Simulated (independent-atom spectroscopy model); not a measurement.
X-ray reflectivity of TiO₂ / Al / Si

Simulated: specular X-ray reflectivity by Parratt recursion with Névot-Croce roughness and Henke factors; no beam divergence or background; θ is the grazing angle of incidence, not 2θ. Photon energy 8047.8 eV; layers from the top.

| layer | density (g/cm³) | thickness (nm) | roughness of its top (nm) |
| --- | --- | --- | --- |
| TiO₂ | 4.02 | 42.7 | 0.79 |
| Al | 2.55 | 50.4 | 0.9 |
| Si | 2.33 | substrate | 0.13 |

(θ (°), log₁₀ R): (0.060, -0.01), (0.070, -0.01), (0.080, -0.01), (0.090, -0.01), (0.100, -0.02), (0.110, -0.02), (0.120, -0.02), (0.130, -0.02), (0.140, -0.03), (0.150, -0.03), (0.160, -0.03), (0.170, -0.03), (0.180, -0.04), (0.190, -0.04), (0.200, -0.04), (0.210, -0.05), (0.220, -0.05), (0.230, -0.06), (0.240, -0.07), (0.250, -0.08), (0.260, -0.10), (0.270, -0.13), (0.280, -0.19), (0.290, -0.35), (0.300, -0.71), (0.310, -0.79), (0.320, -0.75), (0.330, -0.84), (0.340, -1.11), (0.350, -1.45), (0.360, -1.43), (0.370, -1.29), (0.380, -1.26), (0.390, -1.32), (0.400, -1.47), (0.410, -1.74), (0.420, -2.01), (0.430, -1.94), (0.440, -1.79), (0.450, -1.72)

The reflectivity stays below one half from 0.29° on. Away from its ends the grid shows 3 minima deeper than 0.02 in log₁₀ R, and log₁₀ R is -1.7 at 0.45°.
